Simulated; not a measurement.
TaS₂ (CdI2 type, P-3m1) under volume change, LDA in a plane-wave PAW code, shape and atoms relaxed at each volume.

| V (Å³/atom) | E − E(relaxed) (meV/atom) | P (GPa) |
|---|---|---|
| 16.280 | 29.7 | 6.86 |
| 16.816 | 11.9 | 3.93 |
| 17.353 | 2.7 | 1.63 |
| 17.890 | 0.0 | 0.01 |
| 18.426 | 2.1 | -1.17 |
| 18.963 | 7.2 | -1.88 |
| 19.500 | 14.1 | -2.20 |

Problem. What does a third-order Birch–Murnaghan fit give for V₀, B₀ and B′?

Solution. V₀ = 17.89 Å³/atom, B₀ = 44.7 GPa, B′ = 11.3.

The LDA relaxation kept the symmetry of its start; of distortions, only those at the zone centre were tested. No spin polarisation was allowed. The volume moved by -17 % from the start of the relaxation. A crystal of weakly bound layers computed without a dispersion correction: the cell and the soft elastic constants depend strongly on that. Scalar-relativistic: spin–orbit coupling is off unless named, which matters more the heavier the elements.

Potentials: the later of the program's two PAW sets.
